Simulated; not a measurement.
### Question
MgSe (zinc blende, F-43m) is relaxed with HSE06 (plane waves, PAW). What lattice parameters of the conventional cell result?

### Answer
a = 5.954 Å.

### Question
Is it a metal or does it have a gap at this level?

### Answer
A gap of 3.60 eV, direct.

The cell is a constructed one: a structure type filled with these elements; the Crystallography Open Database copy checked does not list it. COD files the formula under space group No. 225, so this cell is another polymorph or a model. Whether it is the stable phase at ambient conditions was not checked. Symmetry was held in the HSE06 relaxation; whether a distortion lowers the energy is not shown. The hybrid was solved on a coarse mesh, the path and, where they were found, the r²SCAN edge points; its band edges are the extreme levels among these. Spin–orbit coupling is left out wherever it is not named.

Potentials: the later of the program's two PAW sets.
